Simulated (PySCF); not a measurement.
**CH4ClFOSi (SMILES OC[Si@@H](F)Cl): properties at several levels of theory**

| quantity | value | level | conditions |
|---|---|---|---|
| highest occupied level | -9.45 eV | CAM-B3LYP/def2-TZVP, PySCF | [1] |
| highest occupied level | -9.44 eV | M06-2X/def2-TZVP, PySCF | [2] |
| highest occupied level | -6.42 eV | PBE/def2-TZVP, PySCF | [2] |
| highest occupied level | -6.47 eV | PBE/def2-TZVP, PySCF | [1] |
| orbital gap | 10.27 eV | CAM-B3LYP/def2-TZVP, PySCF | [1] |
| orbital gap | 10.08 eV | M06-2X/def2-TZVP, PySCF | [2] |
| orbital gap | 5.41 eV | PBE/def2-TZVP, PySCF | [1] |
| orbital gap | 5.42 eV | PBE/def2-TZVP, PySCF | [2] |

[1] gas phase, geometry PBE-D3(BJ)/def2-SVP. [2] gas phase, geometry B3LYP-D3(BJ)/def2-SVP.

Levels differ between rows, so values are not all on one footing.
